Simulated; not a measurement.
NbSiO in space group P4/nmm (No. 129; Nb on 2c, Si on 2a, O on 2c) under volume change, plane-wave PAW r²SCAN, shape and atoms relaxed at each volume.

```
V (Å³/atom)  E − E(relaxed) (meV/atom)  P (GPa)
-----------  -------------------------  -------
11.163                            75.5    23.87
11.532                            31.6    14.57
11.900                             ___      ___
12.268                             0.0     0.00
12.636                             6.7    -5.64
13.004                            25.2   -10.38
13.372                             ___      ___
```

Complete the blanks.


- 11.900, E − E(relaxed) (meV/atom): 7.5
- 11.900, P (GPa): 6.68
- 13.372, E − E(relaxed) (meV/atom): 53.7
- 13.372, P (GPa): -14.32

What does a third-order Birch–Murnaghan fit give for V₀, B₀ and B′?

V₀ = 12.27 Å³/atom, B₀ = 203 GPa, B′ = 4.6.

The start of the workflow was typed in or built on a structure type; neither database checked (COD, Materials Project) lists it. Its standing as an ambient phase is unchecked. The cell was relaxed with r²SCAN under the symmetry of its start; its stability against distortions is not shown here. The workflow began spin-polarised and lost its moments.

Potentials: the earlier of the program's two PAW sets. The files were generated under PBE; for other functionals the program regenerates the frozen cores, and for LDA and PBEsol the local potential too.
